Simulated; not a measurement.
HfSiO4:
```
HfSiO4
1.0
   -3.29103     3.29103     2.98562
    3.29103    -3.29103     2.98562
    3.29103     3.29103    -2.98562
O Si Hf
8 2 2
Cartesian
  3.29103   2.07580  -1.07555
  3.29103   1.21522   2.56836
  3.29103  -1.21522   2.56836
  0.00000   1.21522   1.91007
  1.21522   0.00000   4.06116
  4.50625   0.00000   0.41726
  2.07580   0.00000   0.41726
  2.07580   3.29103   1.07555
  0.00000   0.00000   2.98562
  3.29103   0.00000   1.49281
  0.00000   3.29103   1.49281
  0.00000   0.00000   0.00000
```

Relaxed with r²SCAN.

Question: Give charges and volumes of the independent atoms from Bader basins, r²SCAN (plane waves, PAW).

Answer: 

```json
[
 {"atom": "O1", "Bader charge (e)": "-1.53", "Bader volume (Å³)": "13.1"},
 {"atom": "Si9", "Bader charge (e)": "+3.32", "Bader volume (Å³)": "2.8"},
 {"atom": "Hf11", "Bader charge (e)": "+2.81", "Bader volume (Å³)": "9.4"}
]
```

Space group I4_1/amd. Symmetry was held in the r²SCAN relaxation. The run is not spin-polarised. Scalar-relativistic: spin–orbit coupling is off unless named, which matters more the heavier the elements.

Potentials: the later of the program's two PAW sets.
